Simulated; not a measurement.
Te₂Pt:
```yaml
crystal:
  lattice:
    - [4.05344, 0.00000, 0.00000]
    - [-2.02672, 3.51038, 0.00000]
    - [0.00000, 0.00000, 5.08936]
  atoms:
    - { symbol: Te, position: [0.33333, 0.66667, 0.26713] }
    - { symbol: Te, position: [0.66667, 0.33333, 0.73287] }
    - { symbol: Pt, position: [0.00000, 0.00000, 0.00000] }
```

Relaxed with PBE+D3(BJ).

Problem. Decompose the optical modes at the zone centre into irreducible representations, and say which are infrared and Raman allowed.

Solution. Point group -3m: Γ_opt = A1g + A2u + Eg + Eu. Infrared: A2u, Eu. Raman: A1g, Eg.

Problem. Assign frequencies (DFPT, PBE+D3(BJ) (plane waves, PAW)).

Solution. Eg 103, A1g 155, A2u 160, Eu 170 cm⁻¹.

Space group P-3m1. The cell was relaxed with PBE+D3(BJ) under the symmetry of its start; of distortions, only those at the zone centre were tested. No spin polarisation was allowed. As this level gives no gap, phonon frequencies hold no LO–TO term and depend on the k-mesh and smearing (Fermi–Dirac, 0.1 eV here). Spin–orbit coupling is left out wherever it is not named.

Potentials: the later of the program's two PAW sets.
